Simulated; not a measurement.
Input and command of a plane-wave DFT calculation:

```yaml
crystal:
  lattice:
    - [4.3919763919, 0.0, 0.0]
    - [0.0, 4.3919763919, 0.0]
    - [0.0, 0.0, 4.3919763919]
  atoms:
    - { symbol: Nb, position: [0.0, 0.0, 0.0] }
    - { symbol: Cd, position: [0.0, 0.5, 0.5] }
    - { symbol: Cd, position: [0.5, 0.0, 0.5] }
    - { symbol: Cd, position: [0.5, 0.5, 0.0] }
basis:
  ecutwfc: 420
kpoints:
  mp_grid: { grid: [10, 10, 10] }
hamiltonian:
  xc: pbe
scf:
  occupations: { method: gaussian, width: 0.1 }
output:
  forces: true
  stress: true
  eigenvalues: true
```

```bash
dft run input.yaml --threads 1 --pin off --max-ram 2560MiB --backend cpu --events-out ev --progress --plain --runs-dir out
```

Processor: Arm Neoverse V1, 1 thread, on a host shared with other jobs.

Q: How long does it run, and how much memory does it take?

A: About 8.8 s on 1 thread of Arm Neoverse V1, with other jobs on the host, peak memory 0.42 GiB. It solves 44 bands at 56 k points (the mesh reduced by symmetry) with about 1647 plane waves, in 7 SCF iterations.
